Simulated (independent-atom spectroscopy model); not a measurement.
Calculated: angle-resolved photoelectron peak ratio of a uniform film on a substrate, with effective attenuation lengths from TPP-2M inelastic mean free paths (nominal band gaps) corrected for elastic scattering by the single-scattering albedo, Dirac-Hartree-Slater cross sections, magic-angle geometry in the dipole approximation. Angles are from the surface normal. Film HfN (13.61 g/cm³) on Al₂O₃ (3.95 g/cm³), photon energy 1486.7 eV, peaks Hf 4d5/2 (film) and O 1s (substrate).

Attenuation lengths: 1.45 nm for the film peak in the film, 1.16 nm for the substrate peak in the film and 2.06 nm in the substrate.

Q: The model is R = R∞·[1 − exp(−d/(L_f cos θ))]/exp(−d/(L_s cos θ)), with L_f and L_s the lengths of the film and substrate peaks in the film, and R∞ = 1.307 the ratio of the two bulk signals. How thick is the film?

```tsv
emission angle (°)	film/substrate ratio
0	6.12
10	6.33
20	7.06
30	8.60
40	11.8
45	14.8
50	19.6
55	28.3
```

A: d = 2.1 nm. At normal emission 1 − exp(−d/L_f) = 0.764 and exp(−d/L_s) = 0.163, which gives R ≈ 6.12.
